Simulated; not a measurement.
Given:

YCoSi2:
```
YCoSi2
1.0
    2.01261    -8.09677     0.00000
    2.01261     8.09677     0.00000
    0.00000     0.00000     3.95256
Y Co Si
2 2 4
Direct
  0.89139   0.10861   0.75000
  0.10861   0.89139   0.25000
  0.67939   0.32061   0.75000
  0.32061   0.67939   0.25000
  0.54333   0.45667   0.75000
  0.45667   0.54333   0.25000
  0.24986   0.75014   0.75000
  0.75014   0.24986   0.25000
```

This is the r²SCAN-relaxed structure.

**Question.** All from the unnamed program at the r²SCAN level (PAW), unless another level is named. Give the electronic character.

**Answer.** metallic (no gap).

**Question.** And the formation energy from the elements (no fitted shifts)?

**Answer.** -0.76 eV/atom.

**Question.** Next, the density of states at the Fermi level?

**Answer.** 0.45 states/eV per atom (mean over ±0.08 eV).

Space group Cmcm. The first step of the workflow began from a Materials Project structure, measured or hypothetical; the Crystallography Open Database copy checked does not list it. Its standing as an ambient phase is unchecked. The r²SCAN relaxation kept the symmetry of its start; its stability against distortions is not shown here. No spin polarisation was allowed. The references are the lowest solids computed at this level, not always the standard phases. Scalar-relativistic: spin–orbit coupling is off unless named, which matters more the heavier the elements.

Potentials: the earlier of the program's two PAW sets.
